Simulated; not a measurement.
Bulk crystal (AcSe) after relaxation:

```
Ac Se
1.0
     3.84628    0.00000    0.00000
     0.00000    3.84628    0.00000
     0.00000    0.00000    3.84628
Ac Se
1 1
Direct
  0.00000 0.00000 0.00000
  0.50000 0.50000 0.50000
```

Miller indices refer to the conventional cell of Pm-3m (No. 221), a = 3.846 Å, b = 3.846 Å, c = 3.846 Å, α = 90.00°, β = 90.00°, γ = 90.00°.

The (110) slab of 4 planes, 8.2 Å thick with 15 Å of vacuum as cut; outer planes AcSe (top) and AcSe (bottom).

The calculation used DFT PBE, scalar-relativistic, plane waves, PAW. Settings: cutoff 600 eV, Γ-centred mesh 9×7×1 on the computed 8-atom cell, Gaussian smearing of 0.10 eV; no spin polarisation. The cell repeats along c with a dipole correction in the vacuum.

Read from the bulk's Fermi level, the relaxed top face's work function is 1.88 eV: the slab is thin for this quantity.

Results for the relaxed slab:

```yaml
Surface_energy_mean_of_both_faces: 0.63 J/m²
Work_function: 2.08 eV
```

Relaxation lowers the energy by 0.007 J/m² a face; the largest move is 0.042 Å.

| plane (bottom to top) | atoms | spacing to next, bulk (Å) | relaxed (Å) | change (%) | rumpling (Å) |
| --- | --- | --- | --- | --- | --- |
| 1 | AcSe | 2.720 | 2.681 | -1.4 | 0.055 |
| 2 | AcSe | 2.720 | 2.767 | +1.8 | 0.037 |
| 3 | AcSe | 2.720 | 2.681 | -1.4 | 0.037 |
| 4 | AcSe |  |  |  | 0.055 |

Spin-orbit coupling is left out, which matters for the bands of heavy elements. Spin polarisation was left out, and a magnetic state may lie lower. The CsCl structure is a prototype's; whether AcSe takes it wasn't checked.

γ = (E_slab − N·E_bulk)/2A = 1.657 eV / (2 × 20.92 Å²) = 39.6 meV/Å² = 0.63 J/m², with N = 8 atoms. The cut crosses 4 bonds a cell (neighbours within 10 % of the shortest distances), so each costs 0.41 eV on this count. The top two spacings change in opposite senses (-1.4 and +1.8 %). The top plane, flat in the bulk, buckles with Se 0.05 Å above Ac: the anion outward, the common sense of rumpling on ionic faces.

Wall time of the runs, where recorded: PBE single point (3 runs, 2 to 8 atoms), 5.8 s to 2.3 min each; PBE relaxation (8 atoms), 7.8 min. They ran on 2 threads of Arm Neoverse V2. Launch command: `dft run input.yaml --threads 2 --pin off --max-ram 5632MiB --backend cpu --events-out ev --progress --plain --runs-dir out`. Each time covers all that its run computed. The hosts were shared, so the times are rough. The program was a development build.
